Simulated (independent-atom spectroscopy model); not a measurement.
Line intensities are computed for a thin foil, without absorption or detector efficiency. Only a fixed set of main lines is modelled (Kα, Kβ; from Sc Lℓ, Lη, Lα, Lβ1-4,6,15, Lγ1-3; from Gd Mα and Mβ, which are rough), and Siegbahn partners within 80 eV are merged at their weighted mean. Lines under 0.5 % are left out. Conditions: 200 keV beam, spectrum up to 40 keV.

**Question.** Which composition gives this spectrum?

| energy (keV) | relative intensity |
| --- | --- |
| 0.678 | 7.3 |
| 0.693 | 1.9 |
| 0.776 | 83.1 |
| 0.791 | 23.8 |
| 0.866 | 4.6 |
| 1.037 | 2.5 |
| 1.068 | 0.94 |
| 1.188 | 50.4 |
| 1.219 | 21.3 |
| 1.291 | 2.8 |
| 6.925 | 100.0 |
| 7.649 | 13.5 |
| 9.876 | 42.4 |
| 10.980 | 6.1 |

In this model the signal per atom, relative to the largest, is 0.992 for the peak at 6.925, 1.00 for the peak at 1.188.

A. Co₂Ge
B. CoGe₂
C. Co₃Ge₂
D. CoGe

**Answer.** A. Assignments: 0.678 Co Lℓ, 0.693 Co Lη, 0.776 Co Lα1,2, 0.791 Co Lβ1, 0.866 Co Lβ3,4, 1.037 Ge Lℓ, 1.068 Ge Lη, 1.188 Ge Lα1,2, 1.219 Ge Lβ1, 1.291 Ge Lβ3,4, 6.925 Co Kα1,2, 7.649 Co Kβ1,3, 9.876 Ge Kα1,2, 10.980 Ge Kβ1,3. Intensity over signal per atom gives Co 100.0/0.992 ≈ 100, Ge 50.4/1.00 ≈ 50, in the ratio 2 : 1.
